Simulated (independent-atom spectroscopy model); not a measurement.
# X-ray reflectivity of InSb / CuO / Pd / SrTiO₃

Calculated: specular X-ray reflectivity by Parratt recursion with Névot-Croce roughness and Henke factors; no beam divergence or background; θ is the grazing angle of incidence, not 2θ. Photon energy 17479.3 eV; layers from the top.

```csv
layer,density (g/cm³),thickness (nm),roughness of its top (nm)
InSb,5.24,7.24,0.57
CuO,6.14,1.65,0.55
Pd,11.55,14.9,0.55
SrTiO₃,5.12,substrate,0.3
```

(θ (°), log₁₀ R): (0.070, -0.01), (0.090, -0.02), (0.110, -0.03), (0.130, -0.04), (0.150, -0.05), (0.170, -0.09), (0.190, -0.18), (0.210, -0.34), (0.230, -0.73), (0.250, -2.17), (0.270, -1.24), (0.290, -1.25), (0.310, -1.88), (0.330, -3.91), (0.350, -2.35), (0.370, -2.44), (0.390, -2.71), (0.410, -2.50), (0.430, -2.57), (0.450, -3.31), (0.470, -3.58), (0.490, -2.77), (0.510, -2.71), (0.530, -3.10), (0.550, -4.14), (0.570, -3.66), (0.590, -3.51), (0.610, -3.97), (0.630, -3.93), (0.650, -3.46), (0.670, -3.43), (0.690, -3.86), (0.710, -5.46), (0.730, -4.11), (0.750, -3.83), (0.770, -4.00), (0.790, -4.34), (0.810, -4.26), (0.830, -4.22), (0.850, -4.61), (0.870, -5.20), (0.890, -4.41), (0.910, -4.16), (0.930, -4.29), (0.950, -4.79), (0.970, -5.31), (0.990, -4.88), (1.010, -4.78), (1.030, -4.88), (1.050, -4.86), (1.070, -4.79), (1.090, -4.95), (1.110, -5.46), (1.130, -5.53), (1.150, -5.06), (1.170, -4.94), (1.190, -5.11), (1.210, -5.45), (1.230, -5.59), (1.250, -5.51)

The reflectivity stays below one half from 0.21° on. Away from its ends the grid shows 13 minima deeper than 0.02 in log₁₀ R, and log₁₀ R is -5.5 at 1.25°.
